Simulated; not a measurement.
A distorted cell of YN (rock salt):

```xyz
4
Lattice="0.0000 4.9060 4.9060 2.4530 0.0000 2.4530 2.4530 2.4530 0.0000" Properties=species:S:1:pos:R:3 pbc="T T T"
N      0.2864     0.2864     0.4050
N      0.0000     2.4530     2.4530
Y      2.4530     2.4530     2.4530
Y      2.4530     4.9060     4.9060
```

Level of theory: PBE (plane waves to 420 eV, PAW, scalar-relativistic). k mesh 9×9×9 (Γ-centred), Fermi-Dirac smearing 0.05 eV. E stands for the smeared free energy. Stress and pressure are positive under compression. The PAW data are the program's earlier set. YN is run without spin polarisation. YN was relaxed with its symmetry unable to fall.

**Question.** Predict the force on every atom, in eV/Å.

**Answer.** 
```csv
atom,Fx,Fy,Fz
N1,-0.366,-1.629,-3.181
N2,0.025,1.178,1.390
Y3,-0.529,0.796,2.165
Y4,0.869,-0.345,-0.374
```

**Question.** What is the stress tensor (GPa)?

**Answer.** 
```
    4.0     -1.6     -2.9
   -1.6      5.7     -1.9
   -2.9     -1.9     13.8
```
The pressure, a third of the trace, is 7.8 GPa.

**Question.** In it atom 1 sits (0.286, 0.286, 0.405) Å away from its relaxed site. What is its energy relative to the relaxed cell?

**Answer.** 887 meV/cell.

(A displaced cell: forces are minus the slopes of the energy, force constants its curvatures, and phonons follow from these.)
